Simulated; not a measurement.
# BiTe: Quadrupolar parameters

The cell is an entry of the Crystallography Open Database (COD).

```
CELL_PARAMETERS angstrom
4.42300 0.00000 0.00000
-2.21150 3.83043 0.00000
0.00000 0.00000 24.00200
ATOMIC_POSITIONS crystal
Bi 0.00000 0.00000 0.12420
Bi 0.00000 0.00000 0.87580
Bi 0.33333 0.66667 0.29080
Bi 0.66667 0.33333 0.70920
Bi 0.66667 0.33333 0.45750
Bi 0.33333 0.66667 0.54250
Te 0.33333 0.66667 0.05520
Te 0.66667 0.33333 0.94480
Te 0.66667 0.33333 0.21490
Te 0.33333 0.66667 0.78510
Te 0.00000 0.00000 0.36870
Te 0.00000 0.00000 0.63130
```

Atom numbers follow the list; atoms alike are taken as one site, whose name carries the number of the first.

All values are calculated (DFT, PBE, plane waves and PAW, scalar-relativistic, 420 eV cutoff, Γ-centred 8×8×2 k-points, Fermi–Dirac smearing 0.05 eV), not measured.

Conventions: |V_zz| ≥ |V_yy| ≥ |V_xx|, η = (V_xx − V_yy)/V_zz, C_Q = eQV_zz/h. Directions are in the Cartesian axes of the cell vectors above, for the atom listed; none is given where the gradient is under 0.02 or η is above 0.95.

(1) Give the quadrupolar parameters of the distinct sites.

## Answers

(1) 

```
site  first atom                     first shell  V_zz (10²¹ V/m²)     η  direction of V_zz (x, y, z)
 Bi1           1             6 Te at 3.04–3.36 Å             -0.99  0.00               0.00 0.00 1.00
 Bi3           3             6 Te at 3.14–3.16 Å              4.14  0.00               0.00 0.00 1.00
 Bi5           5  3 Bi at 3.27 Å, 3 Te at 3.33 Å             13.63  0.00               0.00 0.00 1.00
 Te7           7                  3 Bi at 3.04 Å             -4.85  0.00               0.00 0.00 1.00
 Te9           9             6 Bi at 3.14–3.36 Å              7.04  0.00               0.00 0.00 1.00
Te11          11             6 Bi at 3.16–3.33 Å              6.26  0.00               0.00 0.00 1.00
```

An axis of threefold or higher order runs through Bi1, Bi3, Bi5, Te7, Te9 and Te11, so V_zz lies along it and η is zero.

The largest force is 1.4 eV/Å, so the atoms aren't at the calculated equilibrium and relaxing them would move these values. With no gap above 0.1 eV, as in a metal, the gradients can converge slowly in k. Spin–orbit coupling is left out, which by the program's warning shifts gradients at and beside heavy atoms such as Bi by some per cent, and by up to a factor of two.

The run took 1.9 min of wall time (1.9 min of CPU time) and 1.1 GiB at its peak, on 1 thread of Arm Neoverse V1 (aarch64; 8 cores open to the job, memory cap 3.0 GiB, no GPU), a shared host with a load of 0.7 a core.
